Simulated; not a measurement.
Si:
```cif
data_Si24
_chemical_formula_sum 'Si24'
_space_group_name_H-M_alt 'Cmcm'
_space_group_IT_number 63
_space_group_name_Hall '-C 2c 2'
_cell_length_a 3.82393
_cell_length_b 10.69642
_cell_length_c 12.65235
_cell_angle_alpha 90.000
_cell_angle_beta 90.000
_cell_angle_gamma 90.000
loop_
_atom_site_label
_atom_site_type_symbol
_atom_site_symmetry_multiplicity
_atom_site_Wyckoff_symbol
_atom_site_fract_x
_atom_site_fract_y
_atom_site_fract_z
_atom_site_occupancy
Si1 Si 8 f 0.00000 0.24298 0.55490 1
Si2 Si 8 f 0.00000 0.57127 0.15720 1
Si3 Si 8 f 0.00000 0.02882 0.59063 1
```
(The calculation used a cell of 12 atoms; values per cell refer to that cell.)

Relaxed at zero pressure with plane-wave PAW PBEsol.

The volume is lowered by 3 % and shape and atoms relax at that volume. What pressure results, and how do the axes share the change?

2.6 GPa; a -1.1 %, b -0.7 %, c -1.2 %; the energy rises by 5 meV/atom.

The gap sampled on the k-mesh is 0.39 eV before. And after?

0.34 eV.

Give the new structure.


Space group Cmcm (No. 63); a = 3.783 Å, b = 10.617 Å, c = 12.498 Å, α = 90.00°, β = 90.00°, γ = 90.00°

| atom | site | symmetry | x | y | z |
|---|---|---|---|---|---|
| Si | 8f | m.. | 0.0000 | 0.2430 | 0.5555 |
| Si | 8f | m.. | 0.0000 | 0.5714 | 0.1573 |
| Si | 8f | m.. | 0.0000 | 0.0292 | 0.5911 |

The phase is kept; no other phase was compared at this pressure.

The first step of the workflow began from a Materials Project structure, measured or hypothetical; the Crystallography Open Database copy checked does not list it. It is not the phase usual at ambient conditions (space group No. 227). The PBEsol relaxation kept the symmetry of its start; whether a distortion lowers the energy is not shown.

Potentials: the later of the program's two PAW sets.
